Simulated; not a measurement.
Relaxed-ion elastic tensor of Rb2Te (anti-fluorite, Fm-3m) in GPa (Voigt order), the unnamed program at the PBEsol level (PAW); density 3.31 g/cm³, 49.96 Å³ per atom.

```
21.1   8.6   8.6   0.0   0.0   0.0
 8.6  21.1   8.6   0.0   0.0   0.0
 8.6   8.6  21.1   0.0   0.0   0.0
 0.0   0.0   0.0   5.3   0.0   0.0
 0.0   0.0   0.0   0.0   5.3   0.0
 0.0   0.0   0.0   0.0   0.0   5.3
```

Question: Is the crystal mechanically stable?

Answer: Yes: the smallest eigenvalue of C is 5.3 GPa.

Question: Work out the Voigt, Reuss and Hill averages.

Answer: K_V = 12.7, K_R = 12.7, K_H = 12.7; G_V = 5.7, G_R = 5.7, G_H = 5.7 GPa.

Question: Give Young's modulus, Poisson's ratio, Pugh's ratio and the universal anisotropy index.

Answer: E = 9KG/(3K + G) = 14.9 GPa; ν = 0.31; K/G = 2.24 (ductile by the Pugh limit of 1.75); A_U = 5G_V/G_R + K_V/K_R − 6 = 0.03.

Question: Estimate the sound speeds and the Debye temperature.

Answer: v_l = √((K + 4G/3)/ρ) = 2480 m/s, v_t = √(G/ρ) = 1310 m/s, mean 1470 m/s; Θ = (h/k)(3n/4πV)^(1/3) v_m = 119 K.

Question: Give the Zener ratio and Young's modulus along [100], [110] and [111].

Answer: A = 2C44/(C11 − C12) = 0.86; 1/E = S11 − 2(S11 − S12 − S44/2)Γ with Γ = 0, 1/4, 1/3 gives 16.1, 14.5, 14.1 GPa.

Question: Solve the Christoffel equation for the three sound speeds along [100], [110], [111].

Answer: Eigenvalues of C_ijkl n_j n_l equal ρv². In km/s, slowest first: [100] 1.27, 1.27, 2.52; [110] 1.27, 1.37, 2.47; [111] 1.34, 1.34, 2.45.

The workflow started from a Materials Project entry (that database holds measured and hypothetical structures alike); the Crystallography Open Database copy checked does not list it. Its standing as an ambient phase is unchecked. Symmetry was held in the PBEsol relaxation; its stability against distortions is not shown here. Scalar-relativistic: spin–orbit coupling is off unless named, which matters more the heavier the elements.

Potentials: the later of the program's two PAW sets.
